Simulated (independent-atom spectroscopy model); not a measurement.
# X-ray reflectivity of Cu / GaAs

Model calculation of the specular X-ray reflectivity by Parratt recursion with Névot-Croce roughness and Henke factors; no beam divergence or background; θ is the grazing angle of incidence, not 2θ. Photon energy 6930.3 eV; layers from the top.

```
layer  density (g/cm³)  thickness (nm)  roughness of its top (nm)
   Cu             8.19            38.5                       0.16
 GaAs             5.32       substrate                       0.54
```

| θ (°) | log₁₀ R |
| --- | --- |
| 0.08 | 0.00 |
| 0.11 | -0.01 |
| 0.14 | -0.01 |
| 0.17 | -0.01 |
| 0.2 | -0.01 |
| 0.23 | -0.01 |
| 0.26 | -0.02 |
| 0.29 | -0.02 |
| 0.32 | -0.03 |
| 0.35 | -0.03 |
| 0.38 | -0.04 |
| 0.41 | -0.05 |
| 0.44 | -0.11 |
| 0.47 | -0.70 |
| 0.5 | -0.67 |
| 0.53 | -1.23 |
| 0.56 | -0.97 |
| 0.59 | -1.50 |
| 0.62 | -1.50 |
| 0.65 | -1.36 |
| 0.68 | -1.79 |
| 0.71 | -1.97 |
| 0.74 | -1.68 |
| 0.77 | -1.86 |
| 0.8 | -2.35 |
| 0.83 | -2.11 |
| 0.86 | -1.98 |
| 0.89 | -2.27 |
| 0.92 | -2.63 |
| 0.95 | -2.33 |
| 0.98 | -2.26 |
| 1.01 | -2.56 |
| 1.04 | -2.85 |
| 1.07 | -2.56 |
| 1.1 | -2.49 |
| 1.13 | -2.77 |
| 1.16 | -3.05 |
| 1.19 | -2.79 |
| 1.22 | -2.70 |
| 1.25 | -2.93 |
| 1.28 | -3.23 |
| 1.31 | -3.02 |
| 1.34 | -2.89 |
| 1.37 | -3.06 |
| 1.4 | -3.38 |
| 1.43 | -3.24 |
| 1.46 | -3.07 |
| 1.49 | -3.18 |
| 1.52 | -3.48 |
| 1.55 | -3.46 |
| 1.58 | -3.26 |
| 1.61 | -3.29 |
| 1.64 | -3.55 |
| 1.67 | -3.65 |
| 1.7 | -3.45 |
| 1.73 | -3.41 |
| 1.76 | -3.61 |
| 1.79 | -3.80 |
| 1.82 | -3.65 |
| 1.85 | -3.55 |

The reflectivity stays below one half from 0.47° on. Away from its ends the grid shows 13 minima deeper than 0.02 in log₁₀ R, and log₁₀ R is -3.5 at 1.85°.
